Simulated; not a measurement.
## Notes on CS$_{3}$

```xyz
8
Lattice="5.4578 0.0000 0.0000 -2.7289 4.7266 0.0000 -2.7289 1.5755 5.1625" Properties=species:S:1:pos:R:3 pbc="T T T"
S    -0.9098    4.7266    3.8719
S    -0.9095    1.5754    3.8719
S     1.8194    3.1512    3.8719
S     0.9098    1.5755    1.2906
S     0.9095    4.7268    1.2906
S    -1.8194    3.1509    1.2906
C     0.0000    0.0000    0.0000
C     0.0000    3.1511    2.5813
```

The numbers come from plane-wave PAW DFT: r2SCAN, no spin polarisation, 500 eV, 6×6×6 Γ-centred k points, methfessel-paxton occupations (width 0.1251 eV). Nothing was relaxed.

(1) Is the cell too large or too small?

(2) Is it stable against the elements?

(3) Which atom feels the largest force, and which way?

(4) Metal or insulator?

(5) What do density and ELF say about some of the short contacts?

Origin: a known structure type with other elements, at an estimated volume, so it need not be a known compound. Caveats: many states at the Fermi level without spin polarisation, so a magnetic state may lie lower.

## Answers

(1) The pressure is -11.9 GPa (compression positive), so with the atoms held at these fractions the cell would first shrink.

(2) 1.85 eV an atom against the elements' usual phases (free molecules for gases, crystals otherwise, with no correction for O₂ or N₂), so at this geometry it isn't bound against them. Relaxing would lower it.

(3) The largest is on S5 (and as large on other atoms): 0.27 eV/Å, components (0.14, -0.24, 0.00). It makes 66° with the line to a nearest neighbour, C7 at 2.23 Å.

(4) It is a metal, with about 7.2 states/eV a cell as the mean within 0.25 eV of the Fermi level, mostly S p (91 %).

(5) S–C at 2.23 Å: least valence density 0.54 e/Å³ and ELF 0.65 there. These are pseudo-fields; inside the PAW spheres they differ from the all-electron ones.

Cost: the run behind this (8 atoms in its input) took 70 s of wall time on one thread (processor not recorded). The program was a development build.
